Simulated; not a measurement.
YN (rock salt), conventional cell a = b = c = 4.9058 Å, α = β = γ = 90.00°. The calculation uses the primitive cell of 2 atoms, to which meshes and values per cell refer.

The volume is varied about the relaxed value V₀ at fixed cell shape. Symmetry pins the atoms to their sites.

The numbers are results of PBE (plane waves to 420 eV, PAW, scalar-relativistic), not measurements. k mesh 12×12×12 (Γ-centred), Fermi-Dirac smearing 0.05 eV. Energies are smeared free energies. The relaxation of YN began in P3_121 and ended in this group. YN is run without spin polarisation. YN was relaxed with its symmetry unable to fall. The zero of ΔE is the relaxed starting cell.

```json
[
 {"V (Å³/atom)": "13.873", "ΔE (meV/atom)": "29.4"},
 {"V (Å³/atom)": "14.021", "ΔE (meV/atom)": "20.1"},
 {"V (Å³/atom)": "14.168", "ΔE (meV/atom)": "12.6"},
 {"V (Å³/atom)": "14.316", "ΔE (meV/atom)": "7.0"},
 {"V (Å³/atom)": "14.464", "ΔE (meV/atom)": "3.0"},
 {"V (Å³/atom)": "14.611", "ΔE (meV/atom)": "0.8"},
 {"V (Å³/atom)": "14.759", "ΔE (meV/atom)": "0.0"},
 {"V (Å³/atom)": "14.906", "ΔE (meV/atom)": "0.7"},
 {"V (Å³/atom)": "15.054", "ΔE (meV/atom)": "2.9"},
 {"V (Å³/atom)": "15.201", "ΔE (meV/atom)": "6.3"},
 {"V (Å³/atom)": "15.349", "ΔE (meV/atom)": "11.0"},
 {"V (Å³/atom)": "15.497", "ΔE (meV/atom)": "16.8"},
 {"V (Å³/atom)": "15.644", "ΔE (meV/atom)": "23.9"}
]
```

What is the fitted pressure derivative B₀′?

4.2.

What bulk modulus B₀ follows from a third-order Birch-Murnaghan fit?

159 GPa.

(Under strain, the slope of the energy per volume gives the stress and its curvature an elastic modulus.)
